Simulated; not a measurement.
Relaxed ZrSiO4 (zircon type, space group I4_1/amd):

```xyz
12
Lattice="-3.3387 3.3387 3.0117 3.3387 -3.3387 3.0117 3.3387 3.3387 -3.0117" Properties=species:S:1:pos:R:3 pbc="T T T"
O      3.3387     2.1117    -1.0863
O      3.3387     1.2271     2.5921
O      3.3387    -1.2271     2.5921
O      0.0000     1.2271     1.9255
O      1.2271     0.0000     4.0980
O      4.5658     0.0000     0.4196
O      2.1117     0.0000     0.4196
O      2.1117     3.3387     1.0863
Si     3.3387     3.3387     0.0000
Si     3.3387     0.0000     1.5059
Zr     0.0000     3.3387     1.5059
Zr     0.0000     0.0000     0.0000
```

A phonon eigenvector at Γ is frozen into this cell: atom i moves by Q times the vector below, so Q is the largest atomic displacement, in Å. The cell is held.

```csv
atom,x,y,z
O1,1.000,0.000,0.000
O2,1.000,0.000,0.000
O3,-1.000,0.000,0.000
O4,-1.000,0.000,0.000
O5,0.000,-1.000,0.000
O6,0.000,1.000,0.000
O7,0.000,-1.000,0.000
O8,0.000,1.000,0.000
```

Atoms not listed stay in place.

Calculation: PBE (plane waves to 420 eV, PAW, scalar-relativistic). k mesh 6×6×6 (Γ-centred), Fermi-Dirac smearing 0.05 eV. Energies are smeared free energies. ZrSiO4 is run without spin polarisation. ZrSiO4 was relaxed with its symmetry unable to fall. The zero of ΔE is the undisplaced structure.

```tsv
Q (Å)	ΔE (meV/cell)
-0.180	1165
-0.150	806
-0.120	514
-0.090	288
-0.060	withheld
-0.030	32
0.000	0
0.030	32
0.060	withheld
0.090	288
0.120	514
0.150	806
0.180	1165
```

Problem. Fit an even polynomial form (powers 2, 4) to the given rows and predict ΔE at Q = -0.060.

Solution. Least squares on the 11 given rows: ΔE = (35480)·Q² + (14940)·Q⁴, in meV/cell with Q in Å; root-mean-square residual 0.2 meV/cell. At -0.060 the fit gives 128 meV/cell; the calculation gives 128 meV/cell, the same to the digits shown. The quadratic term alone would give 128 meV/cell.

(For displaced atoms, the force is minus the slope of the energy, and its curvature is a force constant, which sets phonon frequencies.)
